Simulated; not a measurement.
## Band gap by rung: zincblende alloy of InAs and InSb (2 of 32 As sites exchanged), 64 atoms

Calculated with an electronic-structure code (PAW, plane waves). The quasirandom cell (share of InSb: 0.062) was relaxed with PBEsol at the single k point (¼, ¼, ¼) without its symmetry partners (volume and atoms (shape held); 17 s on NVIDIA H100): a = 12.226 Å, b = 12.226 Å, c = 12.226 Å, α = 90.00°, β = 90.00°, γ = 90.00°. Gaps are single points on those atoms at Γ of the supercell, for fixed nuclei.

Measured:

- InAs0.95Sb0.05: 0.318 eV at 300 K; direct gap from interband PL peak position (band hv1) (Photoluminescence Spectroscopy of the InAsSb-Based p-i-n Heterostructure, 2022)

Task: Estimate the gaps by PBE, r²SCAN, HSE06, HSE06 with spin–orbit coupling, their order, and how far each misses.

Result: By rung:

| level of theory | gap (eV) | less 0.32 eV measured | wall time, shared host |
| --- | --- | --- | --- |
| PBE | no gap | -0.32 | 10 s on NVIDIA H100 |
| r²SCAN | 0.07 | -0.25 | 12 s on NVIDIA H100 |
| HSE06 | 0.41 | 0.09 | 61 s on NVIDIA H100 |
| HSE06 with spin–orbit coupling | 0.28 | -0.04 | 11 min on NVIDIA H100 |

HSE06 with spin–orbit coupling: nearest, off by 0.04 eV. «No gap» counts as zero, though the bands may be inverted, so that miss is a lower bound.

Only the rung that names it holds spin–orbit coupling. Temperature, zero-point motion and excitons are missing from all rungs, the cell holds one arrangement of the atoms, and its composition can differ a little from the sample's, whose structure and strain the source doesn't always state; a miss isn't the functional's alone.
